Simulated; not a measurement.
Cd3AsI3 in space group Pm (No. 6; Pearson symbol mP7) under volume change, the unnamed program at the PBEsol level (PAW), shape and atoms relaxed at each volume.

```tsv
V (Å³/atom)	E − E(relaxed) (meV/atom)	P (GPa)	gap on the k-mesh (eV)
33.319	18.1	1.96	1.03
34.418	7.5	1.17	1.00
35.516	1.7	0.54	0.96
36.615	0.0	0.00	0.92
37.713	1.5	-0.44	0.89
38.811	5.7	-0.80	0.84
39.910	12.3	-1.11	0.80
```

Problem. What does a third-order Birch–Murnaghan fit give for V₀, B₀ and B′?

Solution. V₀ = 36.62 Å³/atom, B₀ = 16.1 GPa, B′ = 5.3.

Problem. How does the gap respond to pressure near equilibrium?

Solution. dE_g/d ln V ≈ -1.3 eV, so dE_g/dP = −(dE_g/d ln V)/B₀ ≈ 82 meV/GPa (for the gap sampled on this mesh).

The first step of the workflow began from a Materials Project structure, measured or hypothetical; the Crystallography Open Database copy checked does not list it. Whether it is the stable phase at ambient conditions was not checked. The cell was relaxed with PBEsol under the symmetry of its start; whether a distortion lowers the energy is not shown. Spin–orbit coupling is left out wherever it is not named.

Potentials: the later of the program's two PAW sets.
